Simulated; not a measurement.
Recipe of this trial structure of LiC6: random cell by space group and Wyckoff sites (P-6m2, No. 187). Its size is a rough estimate.

Space group P-6m2 (No. 187). a = 3.787 Å, b = 3.787 Å, c = 6.810 Å, α = 90.00°, β = 90.00°, γ = 120.00°
| atom | site | symmetry | x | y | z |
| --- | --- | --- | --- | --- | --- |
| Li | 1a | -6m2 | 0.0000 | 0.0000 | 0.0000 |
| C | 2g | 3m. | 0.0000 | 0.0000 | 0.7108 |
| C | 1c | -6m2 | 0.3333 | 0.6667 | 0.0000 |
| C | 1e | -6m2 | 0.6667 | 0.3333 | 0.0000 |
| C | 1f | -6m2 | 0.6667 | 0.3333 | 0.5000 |
| C | 1b | -6m2 | 0.0000 | 0.0000 | 0.5000 |

Theory: DFT PBE, scalar-relativistic, plane waves, PAW. Cutoff 420 eV, Gaussian smearing, Γ-centred meshes. Cell and atoms relax first on a coarse mesh and then on a finer one. In between, the cell is made exact in the group found at 0.06 Å. In metals the finer mesh still leaves noise of several meV/atom or more. The steps can't lower the symmetry of their start.

A guess keeps its type if space group and coordination stay and the shape of the cell changes little (axis ratios within about 15 %, angles within 6°); the volume may change.

**Question.** Will the relaxed cell still be of the starting type?

**Answer.** It doesn't keep its type. The symmetry stays P-6m2 (No. 187). The volume per atom shrinks by 24.9 %, from 12.1 to 9.1 Å³. The shortest distance goes from 1.44 Å (C–C) to 1.58 Å (Li–C and C–C). The ratio c/a of the conventional cell changes by a factor of 2.00. Counting neighbours within 15 % of an atom's shortest distance, the start has C 1/2/3/6, Li 8 and the end C 1/3/5/6, Li 6. In detail, at the end around Li lie 6 C at 1.58 Å; C on a site of symmetry 3m is surrounded by 1 C at 1.77 Å; C on a site of symmetry -6m2 has 3 Li at 1.58 Å and 3 C at 1.58 Å; 3 more sites not described.

```cif
data_structure
_symmetry_space_group_name_H-M 'P-6m2'
_symmetry_Int_Tables_number 187
_cell_length_a 2.7302
_cell_length_b 2.7302
_cell_length_c 9.8400
_cell_angle_alpha 90.000
_cell_angle_beta 90.000
_cell_angle_gamma 120.000
_cell_volume 63.52
loop_
_atom_site_label
_atom_site_type_symbol
_atom_site_symmetry_multiplicity
_atom_site_Wyckoff_symbol
_atom_site_fract_x
_atom_site_fract_y
_atom_site_fract_z
_atom_site_occupancy
Li1 Li 1 a 0.00000 0.00000 0.00000 1
C1 C 2 g 0.00000 0.00000 0.68000 1
C2 C 1 c 0.33333 0.66667 0.00000 1
C3 C 1 e 0.66667 0.33333 0.00000 1
C4 C 1 f 0.66667 0.33333 0.50000 1
C5 C 1 b 0.00000 0.00000 0.50000 1
```

The last run used an 18×18×4 mesh (in the run's order of axes) for its 7-atom cell and Gaussian smearing of 0.10 eV. No dispersion correction is applied, so the spacing and binding between layers, chains or molecules are poorly described. An odd number of electrons in the primitive cell allows no gap without spin; a larger cell or a magnetic state could open one. A structure relaxed within its symmetry needn't be a true minimum. Another cell of LiC6 relaxed alike, in P4/mmm, lies 161 meV/atom lower, so this cell isn't the stable form at this level.

In counts of neighbours, a slash parts the counts of unlike sites.

Wall-clock times with 7 atoms in the input, where recorded: PBE single point (3 runs), 2.7 to 17 s each; PBE cell relaxation (4 runs), 36 s to 4.3 min each. They ran on one thread of Arm Neoverse V2. Launch command: `dft run input.yaml --threads 1 --pin off --max-ram 2560MiB --backend cpu --events-out ev --progress --plain --runs-dir out`. The times give a sense of scale, and aren't a controlled comparison. The hosts were shared, so the times are rough. The program was a development build.
